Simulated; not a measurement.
Relaxed CaGaGeH (space group P3m1):

```yaml
crystal:
  lattice:
    - [4.10178, 0.00000, 0.00000]
    - [-2.05089, 3.55225, 0.00000]
    - [0.00000, 0.00000, 4.65464]
  atoms:
    - { symbol: Ca, position: [0.33333, 0.66667, 0.99699] }
    - { symbol: Ga, position: [0.00000, 0.00000, 0.56266] }
    - { symbol: Ge, position: [0.66667, 0.33333, 0.42358] }
    - { symbol: H, position: [0.00000, 0.00000, 0.93557] }
```

In this cell atom 3 (Ge, nearest neighbour Ga at 2.455 Å; its periodic images, 4.1 Å or more away, move with it) is moved by s along Cartesian [110], unit vector (0.707, 0.707, 0.000); all other atoms and the cell stay fixed.

These are PBEsol (plane waves to 420 eV, PAW, scalar-relativistic) values and carry that method's errors. k mesh 8×8×6 (Γ-centred), Fermi-Dirac smearing 0.05 eV. E stands for the smeared free energy. CaGaGeH was relaxed with its symmetry unable to fall. The zero of ΔE is the undisplaced structure.

Successive frames, forces in eV/Å:

```tsv
frame	ΔE (meV/cell)	F on Ca1	F on Ga2	F on Ge3	F on H4
s = -0.200 Å	215	(-0.081, -0.127, -0.036)	(-1.576, -1.177, 0.225)	(1.780, 1.415, -0.194)	(-0.123, -0.111, 0.005)
s = -0.150 Å	118	(-0.067, -0.094, -0.020)	(-1.094, -0.872, 0.121)	(1.251, 1.049, -0.104)	(-0.090, -0.083, 0.003)
s = -0.100 Å	51	(-0.049, -0.061, -0.009)	(-0.675, -0.577, 0.051)	(0.783, 0.694, -0.044)	(-0.059, -0.056, 0.002)
```

### Question
What are the energy and the forces in the next frame, s = -0.050 Å?

### Answer
ΔE (meV/cell) = 12.

| atom | Fx | Fy | Fz |
|---|---|---|---|
| Ca1 | -0.027 | -0.030 | -0.002 |
| Ga2 | -0.312 | -0.288 | 0.011 |
| Ge3 | 0.368 | 0.346 | -0.010 |
| H4 | -0.029 | -0.028 | 0.001 |

(A displaced cell: forces are minus the slopes of the energy, force constants its curvatures, and phonons follow from these.)
